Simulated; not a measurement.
Input and command of a calculation (plane waves; scalar-relativistic PAW potentials unless the input names others):

```yaml
crystal:
  lattice:
    - [3.8755793827, -5.4777872607, 0.0]
    - [3.8755793827, 5.4777872607, 0.0]
    - [0.0, 0.0, 3.86481958]
  atoms:
    - { symbol: Li, position: [0.0, 0.5, 0.5] }
    - { symbol: Li, position: [0.5, 0.0, 0.5] }
    - { symbol: Mg, position: [0.0, 0.0, 0.0] }
    - { symbol: Br, position: [0.23976181, 0.23976181, 0.5] }
    - { symbol: Br, position: [0.76023819, 0.76023819, 0.5] }
    - { symbol: Br, position: [0.75650651, 0.24349349, 0.0] }
    - { symbol: Br, position: [0.24349349, 0.75650651, 0.0] }
basis:
  ecutwfc: 420
kpoints:
  mp_grid: { grid: [4, 4, 6] }
hamiltonian:
  xc: pbe
scf:
  occupations: { method: gaussian, width: 0.02 }
  algorithm: direct_min
output:
  forces: true
  eigenvalues: true
  stress: true
relax:
  adjacent_minimum: "off"
  f_tol: 0.01
  max_steps: 80
  cell: { stress_tol: 0.05 }
```

```bash
dft run input.yaml --threads 1 --pin off --max-ram 2560MiB --backend cpu --events-out ev --progress --plain --runs-dir out
```

Abridged log:
```
Basis set: ecut = 420 eV, 3203 PW (Γ), exchange–correlation on 90×90×54 points (8 copies of the dense FFT grid, shifted against one another)
Bands: 29, of which v1, the nominal top of the filled ones, is band 22 counted from 1 (21 counted from 0)
Symmetry: 8 space group operations
k-points: 28 of 96
SCF iter   1: F=—  HF=-13476.591548 eV  |F-HF|=—  |Δ(HF+E_count)|=         —  Δρ=5.26e-4  dr2=5.71e-4  ethr=1.77e-3  ⟨swp⟩=15.0  Hψ=4306  notcnv=2
SCF iter   2: F=—  HF=-13476.592636 eV  |F-HF|=—  |Δ(HF+E_count)|=   1.09e-3  Δρ=2.14e-4  dr2=8.53e-5  ethr=1.30e-6  ⟨swp⟩=6.2  Hψ=2969  notcnv=0  defer=18
SCF iter   3: F=—  HF=-13476.592618 eV  |F-HF|=—  |Δ(HF+E_count)|=   1.80e-5  Δρ=6.09e-5  dr2=1.62e-5  ethr=1.94e-7  ⟨swp⟩=3.4  Hψ=1816  notcnv=0  defer=8
SCF iter   4: F=—  HF=-13476.592613 eV  |F-HF|=—  |Δ(HF+E_count)|=   4.85e-6  Δρ=7.09e-6  dr2=8.19e-8  ethr=1.38e-10  ⟨swp⟩=5.1  Hψ=3987  notcnv=0  defer=3
SCF iter   5: F=-13476.592613 eV  HF=-13476.592613 eV  |F-HF|=1.63e-9  |Δ(HF+E_count)|=   4.14e-8  Δρ=9.97e-7  dr2=1.84e-9  ethr=1.38e-10  ⟨swp⟩=3.1  Hψ=1780  notcnv=0  defer=3
SCF 1 converged in 5 iterations: F = -13476.592613 eV  dr2 = 1.84e-9
  Residual-converged pass: ⟨swp⟩=3.0  Hψ=1893  notcnv=0  max |occ|·‖R‖ = 5.8e-6 eV (tolerance 6.7e-6 eV) dr2=2.13e-9  dr2_onsite=2.93e-10  max |Δocc| = 0.0e0
relax step   1: F+E_penalty+E_count = -13476.59261277 eV  Δ(F+E_penalty+E_count) = +0.000e0 eV  max|allowed force component| = 3.748e-2 eV/Å  Δτ_max = 0.0000 Å  P = +0.919 GPa  Ω = 164.097 Å³  (5 SCF iters, dr2 threshold 1.00e-7 eV, accepted)
Crystal: 7 atoms, lattice volume = 171.805 Å³
Basis set: ecut = 420 eV, 3379 PW (Γ), exchange–correlation on 90×90×54 points (8 copies of the dense FFT grid, shifted against one another)
Initial density: handed on by an earlier stage of this run
Initial wavefunctions: those handed on with the density
SCF iter   1: F=—  HF=-13476.614878 eV  |F-HF|=—  |Δ(HF+E_count)|=         —  Δρ=1.69e-3  dr2=1.73e-2  ethr=3.82e-5  ⟨swp⟩=8.9  Hψ=5171  notcnv=0
SCF iter   2: F=—  HF=-13476.611679 eV  |F-HF|=—  |Δ(HF+E_count)|=   3.20e-3  Δρ=1.17e-3  dr2=8.58e-3  ethr=3.82e-5  ⟨swp⟩=5.0  Hψ=2436  notcnv=0  defer=2
SCF iter   3: F=—  HF=-13476.609031 eV  |F-HF|=—  |Δ(HF+E_count)|=   2.65e-3  Δρ=1.11e-4  dr2=1.98e-5  ethr=3.36e-8  ⟨swp⟩=4.0  Hψ=3801  notcnv=0
   ...
SCF iter   5: F=—  HF=-13476.609989 eV  |F-HF|=—  |Δ(HF+E_count)|=   1.15e-9  Δρ=4.06e-7  dr2=3.42e-10  ethr=1.41e-11  ⟨swp⟩=4.0  Hψ=1975  notcnv=0
SCF iter   6: F=-13476.609989 eV  HF=-13476.609989 eV  |F-HF|=1.46e-11  |Δ(HF+E_count)|=  1.24e-10  Δρ=4.42e-8  dr2=1.34e-11  ethr=1.00e-12  ⟨swp⟩=3.0  Hψ=1546  notcnv=0
SCF 4 converged in 6 iterations: F = -13476.609989 eV  dr2 = 1.34e-11
  Residual-converged pass: ⟨swp⟩=3.7  Hψ=2404  notcnv=0  max |occ|·‖R‖ = 1.7e-7 eV (tolerance 1.8e-7 eV) dr2=1.71e-11  dr2_onsite=3.12e-13  max |Δocc| = 0.0e0
relax step   4: F+E_penalty+E_count = -13476.60998883 eV  Δ(F+E_penalty+E_count) = -9.672e-4 eV  max|allowed force component| = 3.856e-3 eV/Å  Δτ_max = 0.0111 Å  P = -0.011 GPa  Ω = 170.858 Å³  energy of the carried Pulay correction = -3.715e-4 eV  (6 SCF iters, accepted)
Basis set: ecut = 420 eV, 3371 PW (Γ), exchange–correlation on 96×96×54 points (8 copies of the dense FFT grid, shifted against one another)
Initial wavefunctions: pseudopotential atomic-orbital guess (no wavefunctions were taken with the density)
SCF iter   1: F=—  HF=-13476.610147 eV  |F-HF|=—  |Δ(HF+E_count)|=         —  Δρ=5.85e-5  dr2=3.63e-7  ethr=9.82e-6  ⟨swp⟩=16.4  Hψ=7248  notcnv=1
SCF iter   2: F=—  HF=-13476.610315 eV  |F-HF|=—  |Δ(HF+E_count)|=   1.68e-4  Δρ=1.41e-5  dr2=4.65e-7  ethr=8.25e-10  ⟨swp⟩=5.1  Hψ=2928  notcnv=0
SCF iter   3: F=—  HF=-13476.610315 eV  |F-HF|=—  |Δ(HF+E_count)|=   1.58e-7  Δρ=4.73e-6  dr2=6.16e-8  ethr=8.25e-10  ⟨swp⟩=3.0  Hψ=1876  notcnv=0
SCF iter   4: F=—  HF=-13476.610315 eV  |F-HF|=—  |Δ(HF+E_count)|=   2.44e-8  Δρ=4.19e-7  dr2=1.01e-9  ethr=1.41e-12  ⟨swp⟩=4.0  Hψ=3290  notcnv=0
SCF iter   5: F=—  HF=-13476.610315 eV  |F-HF|=—  |Δ(HF+E_count)|=  2.87e-10  Δρ=8.73e-8  dr2=2.50e-11  ethr=1.01e-12 (applied; sched 1.00e-12)  ⟨swp⟩=3.0  Hψ=1755  notcnv=0
SCF iter   6: F=-13476.610315 eV  HF=-13476.610315 eV  |F-HF|=1.09e-11  |Δ(HF+E_count)|=    0.00e0  Δρ=1.17e-8  dr2=2.73e-13  ethr=1.00e-12  ⟨swp⟩=2.0  Hψ=1428  notcnv=0
SCF 5 converged in 6 iterations: F = -13476.610315 eV  dr2 = 2.73e-13
  Residual-converged pass: ⟨swp⟩=3.0  Hψ=1979  notcnv=0  max |occ|·‖R‖ = 1.5e-7 eV (tolerance 1.8e-7 eV) dr2=3.81e-13  dr2_onsite=5.26e-14  max |Δocc| = 0.0e0
SCF converged after 6 iterations
Stability not checked: this state was not tested for a lower state beside it, because a direct minimisation reached the state, and no test of it is asked (direct_minimisation; see scf.lower_state_search)
Free energy (F): -13476.610315 eV
Harris-Foulkes:  -13476.610315 eV  (|F-HF|=1.09e-11)
Internal energy: -13476.610315 eV  (E = F + TS)
E sigma→0 (E₀):  -13476.610315 eV
Fermi energy:    4.136613 eV
--- Forces (eV/Å), atoms counted from 1 ---
  atom   1  Li     0.00000000     0.00000000     0.00000000
  atom   2  Li     0.00000000     0.00000000     0.00000000
  atom   3  Mg     0.00000000     0.00000000     0.00000000
  atom   4  Br    -0.00393166     0.00000000     0.00000000
  atom   5  Br     0.00393166     0.00000000     0.00000000
  atom   6  Br     0.00000000     0.00216557     0.00000000
  atom   7  Br     0.00000000    -0.00216557     0.00000000
--- Stress (GPa, compression-positive) ---
       -0.018677       0.000000       0.000000
        0.000000       0.013529       0.000000
        0.000000       0.000000      -0.033603
  P = ⅓ Tr σ = -0.0129 GPa (-0.129 kbar)
--- Relaxed structure (4 steps of the walk, 3 accepted, 1 SCFs on fresh bases) ---
  F+E_penalty+E_count = -13476.61031529 eV   max|allowed force component| = 3.932e-3 eV/Å   (the final SCF, on the basis selected at the relaxed cell)
  cell:  # Å, volume = 170.8578 Å³
    - [3.94435516, -5.56155750, 0.0]
    - [3.94435516, 5.56155750, 0.0]
    - [0.0, 0.0, 3.89432553]
  atoms:
    - { symbol: Li, position: [0.0, 0.50000000, 0.5] }
    - { symbol: Li, position: [0.50000000, 0.0, 0.5] }
    - { symbol: Mg, position: [0.0, 0.0, 0.0] }
    - { symbol: Br, position: [0.23677480, 0.23677480, 0.5] }
    - { symbol: Br, position: [0.76322519, 0.76322519, 0.5] }
    - { symbol: Br, position: [0.75872335, 0.24127664, 0.0] }
    - { symbol: Br, position: [0.24127664, 0.75872335, 0.0] }
```

Apart from outputs and empty bands, the input differs from a reference run on usual settings in scf.algorithm: not typed → "direct_min". The reference, at the same start, ended its own course with a relaxed volume of 24.41 Å³/atom, pressure -0.01 GPa, largest force 0.004 eV/Å, gap on the mesh 4.52 eV. This run converged in 26 SCF iterations over all its steps (reference: 28) with an energy at zero smearing within 0.01 meV/atom of the reference's, a relaxed volume of 24.41 Å³/atom, pressure -0.01 GPa, largest force 0.004 eV/Å, gap on the mesh 4.52 eV.

The run took 2 min on 1 thread of Arm Neoverse V1, on a shared host, peak memory 0.57 GiB.